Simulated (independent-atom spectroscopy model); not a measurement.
Angle-resolved photoemission from 1.7 nm SnO₂ on SiO₂

Model calculation of the angle-resolved photoelectron peak ratio of a uniform film on a substrate, with effective attenuation lengths from TPP-2M inelastic mean free paths (nominal band gaps) corrected for elastic scattering by the single-scattering albedo, Dirac-Hartree-Slater cross sections, magic-angle geometry in the dipole approximation. Angles are from the surface normal. Film SnO₂ (6.4 g/cm³) on SiO₂ (2.2 g/cm³), photon energy 1486.7 eV, peaks Sn 3d5/2 (film) and Si 2s (substrate).

Attenuation lengths: 1.52 nm for the film peak in the film, 1.94 nm for the substrate peak in the film and 3.46 nm in the substrate.

The ratio is R = R∞·[1 − exp(−d/(L_f cos θ))]/exp(−d/(L_s cos θ)), with L_f and L_s the first two lengths and R∞ = 7.767 the ratio of the bulk signals, which holds the third.

```tsv
emission angle (°)	film/substrate ratio
0	12.5
10	12.8
20	13.7
30	15.4
40	18.7
45	21.2
50	24.9
55	30.6
```
